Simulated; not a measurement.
AlN:
```xyz
2
Lattice="0.0000 2.0182 2.0182 2.0182 0.0000 2.0182 2.0182 2.0182 0.0000" Properties=species:S:1:pos:R:3 pbc="T T T"
Al     0.0000     0.0000     0.0000
N      2.0182     2.0182     2.0182
```

Relaxed with r²SCAN.

Give charges and volumes of the independent atoms from Bader basins, plane-wave PAW r²SCAN.



```csv
atom,Bader charge (e),Bader volume (Å³)
Al1,+2.54,3.2
N2,-2.54,13.2
```

Space group Fm-3m (rock salt). This is a known high-pressure phase of the composition, computed here at zero pressure and temperature. Symmetry was held in the r²SCAN relaxation; whether a distortion lowers the energy is not shown. The volume moved by -17 % from the start of the relaxation.

Potentials: the earlier of the program's two PAW sets. The files were generated under PBE; for other functionals the program regenerates the frozen cores, and for LDA and PBEsol the local potential too.
